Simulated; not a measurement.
Na (hcp, Mg type)

```
CELL_PARAMETERS angstrom
      3.74140     0.00000     0.00000
     -1.87070     3.24015     0.00000
      0.00000     0.00000     6.11342
ATOMIC_POSITIONS crystal
  Na 0.33333 0.66667 0.25000
  Na 0.66667 0.33333 0.75000
```

The slice is a (1 -1 0 0) plane (indices of the conventional cell) through the point (0.667, 0.333, 0.750) (fractional), spanned by u = [110] and v = [001] in vectors of this cell: u (3.74 Å) and v (6.11 Å, at 90° to u). It covers one period; positions are fractions (u, v).

The numbers are results of PBE (plane waves to 420 eV, PAW, scalar-relativistic), not measurements. k mesh 14×14×8. Near the nuclei the fields are pseudised (PAW); where an atom keeps semicore shells as valence, they peak there. Na was relaxed with its symmetry unable to fall. This is one of several known forms of Na; the measured ambient cells at hand have space group No. 229.

Problem. Predict the map of the valence electron density on the slice.

Solution. 
```
v \ u  0.00  0.17  0.33  0.50  0.67  0.83
-----  ----  ----  ----  ----  ----  ----
0.90    0.3  -0.7  -1.5  -1.5  -1.5  -0.7
0.75   -1.5  -1.5  -1.5  -1.5  -1.5  -1.5
0.60   -1.5  -1.5  -1.5  -1.4  -1.5  -1.5
0.45   -1.5  -1.5  -1.4  -1.3  -1.4  -1.5
0.30   -1.5  -1.5  -1.5  -1.5  -1.5  -1.5
0.15   -0.8  -1.2  -1.5  -1.5  -1.5  -1.2
0.00    1.3   0.2  -1.4  -1.5  -1.4   0.2
```

Values: log₁₀ of the valence density in e/Å³. The scale is logarithmic, as a density can span decades between atoms and voids.
